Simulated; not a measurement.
With PBE in a plane-wave PAW code, Ga₂O₃ in the orthorhombic phase (Pna2_1; Pearson symbol oP40) relaxes to a = 5.118 Å, b = 8.799 Å, c = 9.416 Å. Ga on 4a has 4 nearest neighbours from 1.84 Å (tetrahedral); Ga on 4a has 6 nearest neighbours from 1.91 Å (octahedral). Against the elements it lies at -1.79 eV/atom, with no fitted shifts.

It is gapped at this level: 2.10 eV (smallest direct gap 2.10 eV). The electron mass is 0.22 mₑ (isotropic).

The start of the workflow was typed in or built on a structure type; neither database checked (COD, Materials Project) lists it. It is not the phase usual at ambient conditions (space group No. 12, 167). The PBE relaxation kept the symmetry of its start; its stability against distortions is not shown here. The references are the lowest solids computed at this level, not always the standard phases (solids in place of the gases). Scalar-relativistic: spin–orbit coupling is off unless named, which matters more the heavier the elements.

Potentials: the later of the program's two PAW sets.
